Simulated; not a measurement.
**Structure search for GaAsSe₂**

Method: DFT PBE, scalar-relativistic, plane waves, PAW. Settings: cutoff 420 eV, Γ-centred meshes spaced at most about 0.3 Å⁻¹, and about 0.25 Å⁻¹ or finer for metals (2π included), Gaussian smearing. No spin polarisation.

Energies over the elements count from the elements' standard structures at the same level, with no fitted energy shifts.

Temperature and zero-point effects are left out. The comparison covers the computed candidates alone. The reference forms of As and Se are held partly by dispersion forces, which this level lacks.

Invented guesses were relaxed alike, and ends that match in structure were merged. ΔE counts from the first row. Coordination counts As or Se atoms around Ga (for each partner element, those within 1.25 times its shortest distance or 1.15 times the sum of covalent radii, where it is the nearest in units of that sum or under 1.3; the shortest distance is added where it is long for a bond). The ends were matched against large subsets of the Crystallography Open Database and the Materials Project, so a missing match doesn't prove that a structure is unreported.

| # | reached from | type and space group | atoms | Å³/atom | coordination | ΔE (meV/atom) | gap on mesh (eV) | in databases |
| --- | --- | --- | --- | --- | --- | --- | --- | --- |
| 1 | AgBiTe2 type (R-3m) | R-3m (No. 166) | 4 | 22.7 | Ga 6 from 2.9 Å | 0 | 0.00 | no match |
| 2 | MnNiSb2 type (P-3m1) | P-3m1 (No. 164) | 4 | 23.8 | Ga 6 from 3.0 Å | 53 | 0.00 | no match |
| 3 | GaAgSe2 type (P-4m2) | P-4m2 (No. 115) | 4 | 25.6 | Ga 4 | 141 | 0.00 | no match |
| 4 | MnAl2Co type (P4/mmm) | P4/mmm (No. 123) | 4 | 20.4 | Ga 8 from 3.0 Å | 361 | 0.00 | no match |
| 5 | random cell | P6/mmm (No. 191) | 4 | 21.0 | Ga 2 | 394 | 0.00 | no match |
| 6 | random cell | P6/mmm (No. 191) | 4 | 28.1 | Ga 2 | 519 | 0.00 | no match |

The lowest: Space group R-3m (No. 166), trigonal, a = 3.976 Å, c = 19.879 Å. Ga has 6 Se at 2.90 Å; As has 6 Se at 2.77 Å; Se is surrounded by 3 As at 2.77 Å and 3 Ga at 2.90 Å. Its energy over the elements is −0.16 eV/atom. It lies below the elements, which doesn't yet make it stable against other compounds or structures. An observed structure of this formula, if there is one, may be missing.

```
CELL_PARAMETERS angstrom
1.98818 1.14788 6.62642
-1.98818 1.14788 6.62642
0.00000 -2.29576 6.62642
ATOMIC_POSITIONS crystal
Ga 0.00000 0.00000 0.00000
As 0.50000 0.50000 0.50000
Se 0.24427 0.24427 0.24427
Se 0.75573 0.75573 0.75573
```

The second: Space group P-3m1 (No. 164), trigonal, a = 3.877 Å, c = 7.320 Å. Ga is surrounded by 6 Se at 3.05 Å, 2 As at 3.66 Å and 6 Ga at 3.88 Å; around As lie 6 Se at 2.75 Å and 2 Ga at 3.66 Å; Se has 3 As at 2.75 Å and 3 Ga at 3.05 Å. Counting As or Se atoms around Ga, the first has Ga 6 from 2.9 Å and the second has Ga 6 from 3.0 Å. Cells relaxed within their symmetry can be saddle points.

```cif
data_structure
_symmetry_space_group_name_H-M 'P 1'
_symmetry_Int_Tables_number 1
_cell_length_a 3.8774
_cell_length_b 3.8774
_cell_length_c 7.3198
_cell_angle_alpha 90.000
_cell_angle_beta 90.000
_cell_angle_gamma 120.000
_cell_volume 95.30
loop_
_atom_site_label
_atom_site_type_symbol
_atom_site_fract_x
_atom_site_fract_y
_atom_site_fract_z
_atom_site_occupancy
Ga1 Ga 0.00000 0.00000 0.50000 1
As1 As 0.00000 0.00000 0.00000 1
Se1 Se 0.33333 0.66667 0.21734 1
Se2 Se 0.66667 0.33333 0.78266 1
```

Some types were kept out of the candidates beforehand, so the set may lack a known form.
